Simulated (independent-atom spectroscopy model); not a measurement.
## Electron backscattering and penetration of BaHgGeSe₄

Material: BaHgGeSe₄, density 5.813 g/cm³ (from a cell in the Crystallography Open Database). Simulated by single-scattering Monte Carlo in a thick homogeneous target (6000 tracks per energy, so values carry statistical noise): Dirac partial-wave elastic cross sections of free atoms and continuous slowing down by the Joy-Luo formula, without straggling or secondary electrons. Tracks are followed down to 3 % of the beam energy or 100 eV, whichever is larger.

Beam tilt 30° from the normal.

```csv
beam (keV),backscatter coefficient,mean exit energy / beam energy,depth holding 99 % of tracks (nm),median deposition depth (nm),radius holding 90 % of exits (nm)
7,0.43,0.74,310,87,170
15,0.43,0.74,1000,300,560
30,0.43,0.76,3200,920,1700
```

Run: 1.4 s of CPU time on 1 thread of Intel(R) Xeon(R) Processor @ 2.60GHz (shared host), peak memory 0.87 GiB.
